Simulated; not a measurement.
Relaxed W$_{2}$C (CdI2 type, space group P-3m1):

```xyz
3
Lattice="3.0347 0.0000 0.0000 -1.5174 2.6282 0.0000 0.0000 0.0000 4.6563" Properties=species:S:1:pos:R:3 pbc="T T T"
C      0.0000     0.0000     0.0000
W      0.0000     1.7521     1.1881
W      1.5174     0.8761     3.4682
```

In each cell atom 3 (W, nearest neighbour C at 2.117 Å; its periodic images, 3.0 Å or more away, move with it) moves by s·(0.707, 0.707, 0.000) (along Cartesian [110]), the rest being held.

These are PBE-D3(BJ) (plane waves to 420 eV, PAW, scalar-relativistic) values and carry that method's errors. k mesh 14×14×8 (Γ-centred), Fermi-Dirac smearing 0.05 eV. E stands for the smeared free energy. With partly filled bands, energies and forces of such displacements shift with the k mesh and the smearing. Spin-orbit coupling is left out, though W is heavy. W2C is run without spin polarisation. W2C was placed on the CdI2 prototype; in this space group it isn't among the measured cells at hand, so whether it has been observed is unchecked. W2C was relaxed with its symmetry unable to fall. The zero of ΔE is the undisplaced structure. The last digit holds for this mesh only.

```
s (Å)   ΔE (meV/cell)
------  -------------
-0.420       withheld
-0.336          724.9
-0.252          381.6
-0.168          157.3
-0.084           37.3
0.000             0.0
0.084            33.5
0.168           126.8
0.252           280.3
0.336           494.4
0.420           768.2
```

Question: Fit a polynomial form (powers 2, 3, 4) to the given rows and predict ΔE at s = -0.420.

Answer: Least squares on the 10 given rows: ΔE = (4961)·s² + (-3065)·s³ + (3870)·s⁴, in meV/cell with s in Å; root-mean-square residual 1.04 meV/cell. At -0.420 the fit gives 1222.6 meV/cell; the calculation gives 1200.5 meV/cell, so the extrapolation is off by 22.1 (+1.8 %). The quadratic term alone would give 875.1 meV/cell.

(For displaced atoms, the force is minus the slope of the energy, and its curvature is a force constant, which sets phonon frequencies.)
